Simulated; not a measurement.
W$_{2}$NCl$_{8}$:
```
W2NCl8
1.0
    1.01529     0.12413    -6.88140
    0.77299    -6.32275     0.00000
   -6.30462     0.00000     0.00000
W N Cl
2 1 8
Cartesian
 -5.27764  -3.72883  -1.59474
  0.76130  -2.46979  -5.28666
  0.38649  -3.16137   0.00000
 -1.09507  -3.78668  -5.34009
 -3.42127  -2.41194  -1.54131
 -0.04988  -1.89069  -2.82609
 -4.46646  -4.30793  -4.05530
 -3.71086  -1.22543  -4.75011
 -0.80548  -4.97319  -2.13129
 -0.38877  -0.65048  -6.00767
 -4.12757  -5.54815  -0.87373
```
The run started spin-polarised and ended ferromagnetic.

Relaxed with r²SCAN+D4.

Map the valence electron density (e/Å³), cut off at 1 on the plane through (0.000, 0.500, 0.000) spanned by u = [1, 0, -1] and v = [1, 1, 1] in lattice vectors, from plane-wave PAW r²SCAN+D4.

x is the fraction of u, y of v (the angle between them is 82°; rows are the nearest grid lines); atoms in the plane: W at (0.14, 0.09), W at (0.86, 0.91), N at (0.00, 0.00), Cl at (0.98, 0.71), Cl at (0.02, 0.29).
```
y \ x   0.000  0.100  0.175  0.275  0.375  0.450  0.550  0.625  0.725  0.825  0.900   1.00
------  -----  -----  -----  -----  -----  -----  -----  -----  -----  -----  -----  -----
1.00     1.00  0.729  0.806  0.874  0.178  0.018  0.018  0.178  0.874  0.806  0.729   1.00
0.925   0.922  0.160  0.272   1.00  0.987  0.055  0.030  0.078  0.188   1.00   1.00  0.922
0.850   0.194  0.027  0.080   1.00  0.576  0.050  0.244   1.00  0.428   1.00   1.00  0.194
0.775    1.00  0.090  0.017  0.076  0.055  0.018  0.452   1.00   1.00  0.156  0.777   1.00
0.700   0.243  0.254  0.024  0.092  0.066  0.015  0.109  0.775  0.442  0.073  0.924  0.243
0.625   0.862  0.108  0.049  0.946  0.824  0.081  0.015  0.047  0.042  0.019  0.180  0.862
0.550   0.039  0.014  0.043   1.00   1.00  0.174  0.038  0.138  0.081  0.009  0.014  0.039
0.450   0.039  0.014  0.009  0.081  0.138  0.038  0.174   1.00   1.00  0.043  0.014  0.039
0.375   0.862  0.180  0.019  0.042  0.047  0.015  0.081  0.824  0.946  0.049  0.108  0.862
0.300   0.243  0.924  0.073  0.442  0.775  0.109  0.015  0.066  0.092  0.024  0.254  0.243
0.225    1.00  0.777  0.156   1.00   1.00  0.452  0.018  0.055  0.076  0.017  0.090   1.00
0.150   0.194   1.00   1.00  0.428   1.00  0.244  0.050  0.576   1.00  0.080  0.027  0.194
0.0750  0.922   1.00   1.00  0.188  0.078  0.030  0.055  0.987   1.00  0.272  0.160  0.922
0.000    1.00  0.729  0.806  0.874  0.178  0.018  0.018  0.178  0.874  0.806  0.729   1.00
```

The density is the valence pseudo-density with augmentation charge, so density and ELF within about 1 Å of a nucleus are not all-electron values.

Space group P-1. The first step of the workflow began from a Materials Project structure, measured or hypothetical; the Crystallography Open Database copy checked does not list it. Entries of such low symmetry are often ordered models of mixed-site phases. Whether it is the stable phase at ambient conditions was not checked. Symmetry was held in the r²SCAN+D4 relaxation; whether a distortion lowers the energy is not shown. Magnetic state: ferromagnetic, chosen from 2 collinear starts compared on coarse meshes (ties went to the first, and starts can fall back to one state), not a proven ground state. Other orbital occupations within this spin state were not tried. No Hubbard U is applied. Scalar-relativistic: spin–orbit coupling is off unless named, which matters more the heavier the elements.

Potentials: the later of the program's two PAW sets.
